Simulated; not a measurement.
Input and command of a plane-wave DFT calculation:

```yaml
crystal:
  lattice:
    - [3.3274353378, 0.0, 0.0]
    - [-1.6637176689, 2.8816435319, 0.0]
    - [0.0, 0.0, 14.7966444326]
  atoms:
    - { symbol: W, position: [0.3333333333, 0.6666666667, 0.25] }
    - { symbol: W, position: [0.6666666667, 0.3333333333, 0.75] }
    - { symbol: Se, position: [0.3333333333, 0.6666666667, 0.6335107689] }
    - { symbol: Se, position: [0.6666666667, 0.3333333333, 0.1335107689] }
    - { symbol: Se, position: [0.3333333333, 0.6666666667, 0.8664892311] }
    - { symbol: Se, position: [0.6666666667, 0.3333333333, 0.3664892311] }
    - { symbol: Li, position: [0.0, 0.0, 0.0] }
    - { symbol: Li, position: [1.0, 0.0, 0.5] }
basis:
  ecutwfc: 500
kpoints:
  mp_grid: { grid: [12, 12, 2] }
hamiltonian:
  xc: r2scan
scf:
  occupations: { method: gaussian, width: 0.1 }
output:
  forces: true
  stress: true
  eigenvalues: true
relax:
  adjacent_minimum: "off"
  f_tol: 0.025
  max_steps: 70
  cell: { stress_tol: 0.12 }
```

```bash
dft run input.yaml --threads 2 --pin off --max-ram 5120MiB --backend cpu --events-out ev --progress --plain --runs-dir out
```

Processor: INTEL(R) XEON(R) PLATINUM 8581C CPU @ 2.30GHz (Emerald Rapids), 2 threads, on a host shared with other jobs.

Q: Estimate time, memory and problem size.

A: About 38 s on 2 threads of INTEL(R) XEON(R) PLATINUM 8581C CPU @ 2.30GHz (Emerald Rapids), on a shared host, peak memory 0.99 GiB. It solves 59 bands at 38 k points (the mesh reduced by the symmetry that the task leaves, which can be less than the crystal's) with about 3571 plane waves (on the last cell), in 28 SCF iterations over 4 ionic steps.
